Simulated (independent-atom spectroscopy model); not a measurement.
## BaCdAs₂O₇: electron backscattering and penetration

Material: BaCdAs₂O₇, density 4.988 g/cm³ (from a DFT-relaxed cell). Monte Carlo simulation with 6000 electron tracks, free-atom Dirac elastic cross sections and the Joy-Luo stopping power; no straggling, secondaries or channelling.

Beam tilt 60° from the normal.

| beam (keV) | backscatter coefficient | mean exit energy / beam energy | depth holding 99 % of tracks (nm) | median deposition depth (nm) | radius holding 90 % of exits (nm) |
| --- | --- | --- | --- | --- | --- |
| 2 | 0.46 | 0.71 | 45 | 10 | 30 |
| 3 | 0.48 | 0.74 | 84 | 20 | 52 |
| 5 | 0.49 | 0.75 | 170 | 45 | 110 |

Run: 0.29 s of CPU time on 1 thread of Intel(R) Xeon(R) Processor @ 2.60GHz (shared host), peak memory 0.87 GiB.
